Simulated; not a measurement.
TiAl in space group P-6m2 (No. 187; Ti on 1a, Al on 1d) under volume change, the unnamed program at the LDA level (PAW), shape and atoms relaxed at each volume.

| V (Å³/atom) | E − E(relaxed) (meV/atom) | P (GPa) |
|---|---|---|
| 14.304 | 53.1 | 12.95 |
| 14.776 | 22.5 | 8.01 |
| 15.247 | [?] | [?] |
| 15.719 | 0.0 | 0.00 |
| 16.191 | 4.9 | -3.23 |
| 16.662 | 18.6 | -6.04 |
| 17.134 | [?] | [?] |

Question: Some entries are withheld; supply them.

Answer: 
- 17.134, E − E(relaxed) (meV/atom): 40.1
- 17.134, P (GPa): -8.48
- 15.247, E − E(relaxed) (meV/atom): 5.3
- 15.247, P (GPa): 3.72

Question: What does a third-order Birch–Murnaghan fit give for V₀, B₀ and B′?

Answer: V₀ = 15.72 Å³/atom, B₀ = 115 GPa, B′ = 3.7.

The workflow started from a Materials Project entry (that database holds measured and hypothetical structures alike); the Crystallography Open Database copy checked does not list it. With Ti and Al taken as one species the cell has the higher symmetry P6_3/mmc, so it may be an ordered model of a mixed-site phase. It is not the phase usual at ambient conditions (space group No. 123). Symmetry was held in the LDA relaxation; whether a distortion lowers the energy is not shown. The run is not spin-polarised.

Potentials: the earlier of the program's two PAW sets. The files were generated under PBE; for other functionals the program regenerates the frozen cores, and for LDA and PBEsol the local potential too.
